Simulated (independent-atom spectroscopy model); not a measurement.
Simulated survey. Each area is atoms × Dirac-Hartree-Slater cross section × dipole angular factor (unpolarised light) × TPP-2M mean free path, with flat transmission and tabulated elemental binding energies, so there are no chemical shifts. The TPP-2M gap parameter is set to 0, which shortens the paths if the solid is an insulator. At this photon energy non-dipole terms are ignored and TPP-2M is extrapolated. Listed are full shells bound by more than 14 eV, with kinetic energy above 150 eV and area above 1 % of the strongest (a doublet is listed only if both partners pass the cuts on binding and kinetic energy, and then whole if its stronger partner passes 1 %); Auger lines and the 2s levels of N, O and F are left out, and shallow levels are bands in real solids. Conditions: photon energy 9251.7 eV, 54.7° between source and analyser; density 9.671 g/cm³.

Question: Every element of the compound shows at least one peak. Which elements are present, and in what ratio?

| binding energy (eV) | relative intensity |
| --- | --- |
| 22.0 | 2.3 |
| 32.0 | 1.2 |
| 51.7 | 3.9 |
| 65.3 | 2.5 |
| 71.2 | 1.3 |
| 74.5 | 1.1 |
| 101.7 | 2.6 |
| 127.7 | 3.9 |
| 133.0 | 2.9 |
| 257.0 | 10.4 |
| 284.0 | 6.2 |
| 314.6 | 14.4 |
| 331.6 | 11.1 |
| 360.0 | 7.0 |
| 519.4 | 23.0 |
| 532.0 | 6.0 |
| 609.1 | 13.6 |
| 725.4 | 12.0 |
| 1127.5 | 18.4 |
| 1158.6 | 13.7 |
| 1481.0 | 43.0 |
| 1614.0 | 25.0 |
| 1800.0 | 24.8 |
| 2122.0 | 59.3 |
| 2202.0 | 44.9 |
| 2645.0 | 79.4 |
| 3027.0 | 43.6 |
| 3296.0 | 32.8 |
| 6977.0 | 100.0 |
| 7617.0 | 46.2 |
| 8052.0 | 23.8 |

In this model the signal per atom, relative to the largest, is 1.00 for the peak at 6977.0, 0.794 for the peak at 2645.0, 0.0172 for the peak at 532.0.

Answer: Eu₂Pt₂O₇. Assignments: 22.0 Eu 5p, 32.0 Eu 5s, 51.7 Pt 5p3/2, 65.3 Pt 5p1/2, 71.2 Pt 4f7/2, 74.5 Pt 4f5/2, 101.7 Pt 5s, 127.7 Eu 4d5/2, 133.0 Eu 4d3/2, 257.0 Eu 4p3/2, 284.0 Eu 4p1/2, 314.6 Pt 4d5/2, 331.6 Pt 4d3/2, 360.0 Eu 4s, 519.4 Pt 4p3/2, 532.0 O 1s, 609.1 Pt 4p1/2, 725.4 Pt 4s, 1127.5 Eu 3d5/2, 1158.6 Eu 3d3/2, 1481.0 Eu 3p3/2, 1614.0 Eu 3p1/2, 1800.0 Eu 3s, 2122.0 Pt 3d5/2, 2202.0 Pt 3d3/2, 2645.0 Pt 3p3/2, 3027.0 Pt 3p1/2, 3296.0 Pt 3s, 6977.0 Eu 2p3/2, 7617.0 Eu 2p1/2, 8052.0 Eu 2s. Intensity over signal per atom gives Eu 100.0/1.00 ≈ 100, Pt 79.4/0.794 ≈ 100, O 6.0/0.0172 ≈ 350, in the ratio 2 : 2 : 7.
